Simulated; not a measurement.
Relaxed-ion elastic tensor of AlCl3 in space group C2/m (No. 12; Al on 4g, Cl on 4i, Cl on 8j) in GPa (Voigt order), LDA in a plane-wave PAW code; density 2.64 g/cm³, 21.00 Å³ per atom.

```
76.8  23.1   5.1   0.0   0.8   0.0
23.1  78.0   4.7   0.0  -1.3   0.0
 5.1   4.7  26.2   0.0  -0.4   0.0
 0.0   0.0   0.0   5.1   0.0  -1.3
 0.8  -1.3  -0.4   0.0   5.1   0.0
 0.0   0.0   0.0  -1.3   0.0  27.0
```

**Question.** Is the crystal mechanically stable?

**Answer.** Yes: the smallest eigenvalue of C is 5.0 GPa.

**Question.** Work out the Voigt, Reuss and Hill averages.

**Answer.** K_V = 27.5, K_R = 19.4, K_H = 23.4; G_V = 17.3, G_R = 9.4, G_H = 13.3 GPa.

**Question.** Give Young's modulus, Poisson's ratio, Pugh's ratio and the universal anisotropy index.

**Answer.** E = 9KG/(3K + G) = 33.6 GPa; ν = 0.26; K/G = 1.76 (near the Pugh limit of 1.75, no verdict); A_U = 5G_V/G_R + K_V/K_R − 6 = 4.66.

**Question.** Estimate the sound speeds and the Debye temperature.

**Answer.** v_l = √((K + 4G/3)/ρ) = 3950 m/s, v_t = √(G/ρ) = 2250 m/s, mean 2500 m/s; Θ = (h/k)(3n/4πV)^(1/3) v_m = 270 K.

**Question.** Solve the Christoffel equation for the three sound speeds along x, y, z.

**Answer.** Eigenvalues of C_ijkl n_j n_l equal ρv². In km/s, slowest first: x 1.39, 3.20, 5.40; y 1.38, 3.20, 5.44; z 1.39, 1.39, 3.15.

**Question.** How much does each axis shrink under pressure?

**Answer.** Linear compressibilities β_i = Σ_j S_ij (j = 1 to 3): x 8.1, y 8.3, z 35 per TPa.

The workflow started from a Materials Project entry (that database holds measured and hypothetical structures alike); the Crystallography Open Database files this formula in space group No. 12, but the cells were not matched. Its standing as an ambient phase is unchecked. Symmetry was held in the LDA relaxation; whether a distortion lowers the energy is not shown. A crystal of weakly bound layers computed without a dispersion correction: the cell and the soft elastic constants depend strongly on that.

Potentials: the earlier of the program's two PAW sets. The files were generated under PBE; for other functionals the program regenerates the frozen cores, and for LDA and PBEsol the local potential too.
